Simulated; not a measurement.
MgS (zinc blende, F-43m) under volume change, plane-wave PAW LDA, scaled uniformly.

```json
[
 {"V (Å³/atom)": "19.909", "E − E(relaxed) (meV/atom)": "39.9", "P (GPa)": "7.03", "gap on the k-mesh (eV)": "3.63"},
 {"V (Å³/atom)": "20.565", "E − E(relaxed) (meV/atom)": "16.8", "P (GPa)": "4.32", "gap on the k-mesh (eV)": "3.67"},
 {"V (Å³/atom)": "21.221", "E − E(relaxed) (meV/atom)": "4.0", "P (GPa)": "2.00", "gap on the k-mesh (eV)": "3.52"},
 {"V (Å³/atom)": "21.878", "E − E(relaxed) (meV/atom)": "0.0", "P (GPa)": "0.00", "gap on the k-mesh (eV)": "3.37"},
 {"V (Å³/atom)": "22.534", "E − E(relaxed) (meV/atom)": "3.6", "P (GPa)": "-1.71", "gap on the k-mesh (eV)": "3.22"},
 {"V (Å³/atom)": "23.190", "E − E(relaxed) (meV/atom)": "13.7", "P (GPa)": "-3.18", "gap on the k-mesh (eV)": "3.08"},
 {"V (Å³/atom)": "23.847", "E − E(relaxed) (meV/atom)": "29.3", "P (GPa)": "-4.44", "gap on the k-mesh (eV)": "2.94"}
]
```

**Question.** What does a third-order Birch–Murnaghan fit give for V₀, B₀ and B′?

**Answer.** V₀ = 21.88 Å³/atom, B₀ = 61.5 GPa, B′ = 4.1.

A made-up cell: these elements were put on the sites of a structure type; the Crystallography Open Database copy checked does not list it. COD files the formula under space group No. 225, so this cell is another polymorph or a model. Its standing as an ambient phase is unchecked. The cell was relaxed with LDA under the symmetry of its start; phonons on a q-mesh show no instability.

Potentials: the later of the program's two PAW sets.
